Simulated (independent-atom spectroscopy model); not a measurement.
**Ion backscattering of PS**

Material: PS, density 2.221 g/cm³ (from a cell in the Crystallography Open Database). Calculated for a thin film: kinematic factor at the mean atomic weight, Rutherford cross section in the laboratory frame with L'Ecuyer screening, area = atoms × cross section. Energy loss, isotope splitting and nuclear resonances are left out, resolution is ideal, and atoms about as light as the ion give no peak.

Input settings:

```yaml
task: "rbs"
elements: ["P", "S"]
counts: [1, 1]
density: 2.221   # g/cm^3
ion: "He"
ion_energy: 2.0   # MeV
scattering_angle: 165   # deg
```

Conditions: 2 MeV ⁴He ions, scattering angle 165°.

| energy (keV) | assignment | relative intensity | kinematic factor | cross section (b/sr) |
| --- | --- | --- | --- | --- |
| 1200 | P | 87.7 | 0.5999 | 0.292 |
| 1221 | S | 100.0 | 0.6105 | 0.332 |
